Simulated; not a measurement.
## Nb started on a Si site and Nb started on a Si site, 5.04 Å apart on the ideal sites in 4H-SiC, 96 atoms, charge 0

These are results of DFT, PBEsol, PAW, plane waves, not measurements.

Command:

```sh
dft run in.yaml --threads 4 --pin off --max-ram 42750MiB --runs-dir r --events-out ev --progress --plain --backend cuda --devices 0, --max-vram 37GiB
```

The input less its lattice and atoms:

```yaml
crystal:
  symmetry: { detect: false }
kpoints:
  mp_grid: { grid: [1, 1, 1], shift: [0.25, 0.25, 0.25] }
hamiltonian:
  xc: pbesol
scf:
  occupations: { method: fermi_dirac, width: 0.01 }
relax:
  f_tol: 0.03
  max_steps: 80
  escape_saddle: false
  adjacent_minimum: "off"
output:
  forces: true
  eigenvalues: true
  populations: true
  write_density: true
  write_potential: true
  elf: true
  volumetric_format: npy
```

Start:

```
Si Nb C
1.0
     9.23420    0.00000    0.00000
     0.00000   10.66274    0.00000
     0.00000    0.00000   10.07595
Si Nb C
46 2 48
Direct
  0.99884 0.99993 0.50084
  0.33338 0.00315 0.49980
  0.16977 0.24802 0.49773
  0.99991 0.49648 0.49996
  0.66549 0.00007 0.50423
  0.50234 0.25131 0.50192
  0.16947 0.74897 0.49592
  0.83448 0.25009 0.49808
  0.67044 0.50261 0.50292
  0.49799 0.74750 0.49863
  0.83293 0.74788 0.50150
  0.00010 0.16437 0.24854
  0.33083 0.16764 0.25182
  0.16925 0.41471 0.24874
  0.00174 0.66650 0.24824
  0.66583 0.16494 0.24898
  0.50104 0.41513 0.24894
  0.33429 0.66333 0.25304
  0.16681 0.91818 0.25098
  0.83255 0.41403 0.25124
  0.66593 0.66788 0.25166
  0.49703 0.91921 0.24622
  0.83340 0.91700 0.24919
  0.16896 0.08161 0.75034
  0.00176 0.33623 0.75050
  0.50142 0.08362 0.75142
  0.33101 0.33034 0.74837
  0.16857 0.58510 0.74625
  0.00366 0.83070 0.74933
  0.83587 0.08377 0.74923
  0.67051 0.33357 0.74779
  0.49867 0.58414 0.75584
  0.33415 0.83261 0.75164
  0.83539 0.58280 0.75122
  0.66876 0.83399 0.74683
  0.99809 0.99951 0.00038
  0.33296 0.99960 0.99978
  0.16452 0.24891 0.00086
  0.99707 0.49830 0.00071
  0.66334 0.00113 0.00027
  0.49695 0.25100 0.00264
  0.16473 0.75107 0.99849
  0.83369 0.24831 0.99901
  0.67156 0.50230 0.00063
  0.49888 0.75154 0.99956
  0.83406 0.75260 0.99880
  0.32937 0.49787 0.49910
  0.33233 0.49937 0.00020
  0.99715 0.99697 0.18759
  0.33107 0.00218 0.18964
  0.16901 0.25076 0.18736
  0.99926 0.50251 0.18786
  0.66883 0.99953 0.18605
  0.49748 0.24857 0.18869
  0.33301 0.50362 0.18821
  0.16916 0.74976 0.18642
  0.83269 0.25248 0.18729
  0.66355 0.50186 0.18753
  0.49936 0.74988 0.18874
  0.83409 0.74900 0.19039
  0.99837 0.00195 0.68431
  0.33513 0.00072 0.68783
  0.16625 0.24703 0.68787
  0.00584 0.49901 0.68517
  0.66591 0.00046 0.68705
  0.49931 0.25156 0.68676
  0.33032 0.50374 0.68593
  0.16627 0.75011 0.68920
  0.83584 0.25475 0.68932
  0.66674 0.49949 0.68939
  0.50489 0.75107 0.68818
  0.83458 0.75133 0.68832
  0.00385 0.16715 0.43599
  0.33621 0.16418 0.44137
  0.16350 0.41349 0.43747
  0.00223 0.66946 0.44184
  0.66493 0.16297 0.43837
  0.49920 0.41741 0.44224
  0.33225 0.66695 0.43771
  0.16619 0.91651 0.43607
  0.83448 0.41585 0.43816
  0.66412 0.66671 0.43903
  0.49991 0.91693 0.43579
  0.83439 0.91378 0.44064
  0.16664 0.08775 0.93974
  0.99796 0.33533 0.94161
  0.50080 0.08211 0.93735
  0.33306 0.33424 0.93676
  0.16450 0.58200 0.94007
  0.99841 0.83505 0.94191
  0.83402 0.08266 0.93746
  0.66658 0.33480 0.93729
  0.50054 0.58322 0.93991
  0.33356 0.83216 0.93519
  0.83284 0.58623 0.93939
  0.66580 0.83149 0.93867
```

Steps:

```
 step  energy less the first (eV)  largest force component (eV/Å)
start                       0.000                           5.073
    1                      -3.838                           1.430
    2                      -4.509                           0.818
    3                      -4.637                           0.833
    4                      -4.704                           0.781
    5                      -4.811                           0.392
    6                      -4.848                           0.536
    7                      -4.869                           0.345
    8                      -4.894                           0.079
    9                      -4.896                           0.030
   10                      -4.896                           0.018
```

End:

```
Si Nb C
1.0
     9.23420    0.00000    0.00000
     0.00000   10.66274    0.00000
     0.00000    0.00000   10.07595
Si Nb C
46 2 48
Direct
  0.99766 0.99929 0.50133
  0.33391 0.00054 0.50060
  0.16359 0.24288 0.50276
  0.99596 0.50010 0.50229
  0.66999 0.00006 0.50114
  0.50499 0.24559 0.50191
  0.16539 0.75571 0.50172
  0.83365 0.25064 0.50053
  0.67054 0.49891 0.50265
  0.50439 0.75659 0.50246
  0.83391 0.74860 0.50090
  0.99847 0.16586 0.25134
  0.33306 0.16690 0.25117
  0.15825 0.41365 0.25108
  0.00012 0.66674 0.25115
  0.66767 0.16586 0.25162
  0.50894 0.41160 0.25318
  0.33151 0.67605 0.25219
  0.16532 0.91834 0.25127
  0.83281 0.41730 0.25170
  0.66604 0.66684 0.25099
  0.50078 0.91839 0.25113
  0.83306 0.91590 0.25109
  0.16593 0.08188 0.75132
  0.99976 0.33325 0.75041
  0.50044 0.08247 0.75100
  0.33336 0.33257 0.74453
  0.16705 0.58360 0.74572
  0.99949 0.83342 0.75125
  0.83332 0.08403 0.75100
  0.66651 0.33352 0.75012
  0.50021 0.58425 0.74480
  0.33358 0.83376 0.75041
  0.83351 0.58346 0.75156
  0.66822 0.83420 0.75143
  0.99789 0.99957 0.00097
  0.33274 0.99973 0.00104
  0.16330 0.24559 0.99970
  0.99880 0.50084 0.00020
  0.66835 0.00091 0.00105
  0.50094 0.24685 0.00024
  0.16470 0.75199 0.00030
  0.83295 0.25083 0.00096
  0.66952 0.50005 0.00006
  0.50280 0.75502 0.99965
  0.83364 0.74986 0.00120
  0.32882 0.50006 0.45429
  0.33915 0.49821 0.00323
  0.99865 0.00009 0.18790
  0.33295 0.00025 0.18843
  0.16578 0.24866 0.18688
  0.99853 0.50116 0.18682
  0.66762 0.00015 0.18791
  0.50006 0.24791 0.18717
  0.33323 0.50074 0.21554
  0.16421 0.75195 0.18726
  0.83298 0.25082 0.18843
  0.66734 0.50096 0.18679
  0.50091 0.75165 0.18656
  0.83305 0.74957 0.18833
  0.99887 0.99966 0.68855
  0.33332 0.00010 0.68813
  0.16509 0.24772 0.68858
  0.99904 0.49969 0.68818
  0.66756 0.00018 0.68840
  0.50109 0.24846 0.68808
  0.33312 0.50004 0.68648
  0.16639 0.75172 0.68791
  0.83315 0.25045 0.68793
  0.66793 0.50023 0.68881
  0.50146 0.75231 0.68870
  0.83357 0.74953 0.68830
  0.99695 0.16317 0.43880
  0.33416 0.16717 0.43896
  0.14432 0.40251 0.43634
  0.00203 0.66621 0.43891
  0.67077 0.16388 0.43855
  0.52410 0.40396 0.43550
  0.33583 0.69194 0.43579
  0.16463 0.92086 0.43883
  0.83394 0.41730 0.43848
  0.66613 0.66603 0.43922
  0.50332 0.92143 0.43864
  0.83363 0.91395 0.43890
  0.16440 0.07986 0.93885
  0.99961 0.33359 0.93856
  0.50073 0.08110 0.93877
  0.33094 0.31905 0.93298
  0.15648 0.58910 0.93427
  0.99831 0.83425 0.93874
  0.83334 0.08508 0.93883
  0.66573 0.33353 0.93841
  0.51342 0.59222 0.93265
  0.33319 0.83364 0.93842
  0.83361 0.58352 0.93858
  0.66970 0.83620 0.93872
```

The run converged.

Time: 20 s of wall time on one NVIDIA H100 with 4 processor threads, on a host shared with other runs; peak host memory 1.5 GiB.

(1) How much energy did the relaxation gain, and which atom moved most?

The run had no spin, and a state with a moment may lie lower. The one k point has no symmetry partners, which can distort the end along one axis.

## Answers

(1) 4.90 eV in 10 steps, from a start with small random displacements; atom 47 (Nb) moved 0.45 Å, the median atom 0.04 Å (drift of the whole cell removed).
